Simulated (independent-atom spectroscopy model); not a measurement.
Line intensities are computed for a thin foil, without absorption or detector efficiency. Only a fixed set of main lines is modelled (Kα, Kβ; from Sc Lℓ, Lη, Lα, Lβ1-4,6,15, Lγ1-3; from Gd Mα and Mβ, which are rough), and Siegbahn partners within 80 eV are merged at their weighted mean. Lines under 0.5 % are left out. Conditions: 200 keV beam, spectrum up to 20 keV.

Q: Which composition gives this spectrum?

```
energy (keV)  relative intensity
       0.348                 4.0
       0.353                 1.9
       0.396                 4.3
       0.400                 2.2
       0.468                 1.2
       0.500                 1.1
       0.572                 7.1
       0.581                 2.2
       0.652                0.50
       1.254                20.6
       2.307               100.0
       2.464                 6.2
       4.089                41.2
       4.460                 5.3
       5.412                14.0
       5.947                 1.8
```

In this model the signal per atom, relative to the largest, is 0.983 for the peak at 4.089, 1.00 for the peak at 5.412, 0.738 for the peak at 1.254, 0.895 for the peak at 2.307.

A. Mg₂Sc₃CrS₈
B. MgScCrS₄
C. Mg₂Sc₂CrS₈
D. Mg₂ScCr₃S₈

A: A. Assignments: 0.348 Sc Lℓ, 0.353 Sc Lη, 0.396 Sc Lα1,2, 0.400 Sc Lβ1, 0.468 Sc Lβ3,4, 0.500 Cr Lℓ, 0.572 Cr Lα1,2, 0.581 Cr Lβ1, 0.652 Cr Lβ3,4, 1.254 Mg Kα1,2, 2.307 S Kα1,2, 2.464 S Kβ1,3, 4.089 Sc Kα1,2, 4.460 Sc Kβ1,3, 5.412 Cr Kα1,2, 5.947 Cr Kβ1,3. Intensity over signal per atom gives Sc 41.2/0.983 ≈ 42, Cr 14.0/1.00 ≈ 14, Mg 20.6/0.738 ≈ 28, S 100.0/0.895 ≈ 110, in the ratio 3 : 1 : 2 : 8.
